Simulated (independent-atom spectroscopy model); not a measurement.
# MgTi₃Nb₂Pb₆O₁₈: electron backscattering and penetration

Material: MgTi₃Nb₂Pb₆O₁₈, density 7.999 g/cm³ (from a DFT-relaxed cell). Monte Carlo simulation with 6000 electron tracks, free-atom Dirac elastic cross sections and the Joy-Luo stopping power; no straggling, secondaries or channelling.

Beam tilt 0° from the normal.

```
beam (keV)  backscatter coefficient  mean exit energy / beam energy  depth holding 99 % of tracks (nm)  median deposition depth (nm)  radius holding 90 % of exits (nm)
        20                     0.40                            0.74                               1200                           360                                630
        25                     0.40                            0.75                               1700                           510                                900
        50                     0.41                            0.75                               5300                          1500                               2800
```

Run: 2.8 s of CPU time on 1 thread of Intel(R) Xeon(R) Processor @ 2.60GHz (shared host), peak memory 0.87 GiB.
